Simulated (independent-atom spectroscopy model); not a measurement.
**X-ray reflectivity of WSe₂ / Al₂O₃**

Model calculation of the specular X-ray reflectivity by Parratt recursion with Névot-Croce roughness and Henke factors; no beam divergence or background; θ is the grazing angle of incidence, not 2θ. Photon energy 17479.3 eV; layers from the top.

```tsv
layer	density (g/cm³)	thickness (nm)	roughness of its top (nm)
WSe₂	8.29	16.2	0.14
Al₂O₃	3.95	substrate	0.48
```

(θ (°), log₁₀ R): (0.080, -0.04), (0.110, -0.06), (0.140, -0.10), (0.170, -0.24), (0.200, -0.91), (0.230, -1.43), (0.260, -1.40), (0.290, -2.00), (0.320, -2.32), (0.350, -2.07), (0.380, -2.30), (0.410, -2.93), (0.440, -2.78), (0.470, -2.63), (0.500, -2.90), (0.530, -3.41), (0.560, -3.21), (0.590, -3.08), (0.620, -3.33), (0.650, -3.75), (0.680, -3.58), (0.710, -3.46), (0.740, -3.66), (0.770, -4.02), (0.800, -3.90), (0.830, -3.78), (0.860, -3.94), (0.890, -4.24), (0.920, -4.19), (0.950, -4.07), (0.980, -4.19), (1.010, -4.44), (1.040, -4.44), (1.070, -4.34), (1.100, -4.41), (1.130, -4.61), (1.160, -4.65), (1.190, -4.58), (1.220, -4.62), (1.250, -4.78), (1.280, -4.85), (1.310, -4.80), (1.340, -4.82), (1.370, -4.94), (1.400, -5.02), (1.430, -5.00), (1.460, -5.01), (1.490, -5.10), (1.520, -5.18), (1.550, -5.18), (1.580, -5.19), (1.610, -5.26), (1.640, -5.33), (1.670, -5.35), (1.700, -5.36), (1.730, -5.42), (1.760, -5.48), (1.790, -5.50), (1.820, -5.52), (1.850, -5.57)

The reflectivity stays below one half from 0.2° on. Away from its ends the grid shows 11 minima deeper than 0.02 in log₁₀ R, and log₁₀ R is -5.6 at 1.85°.
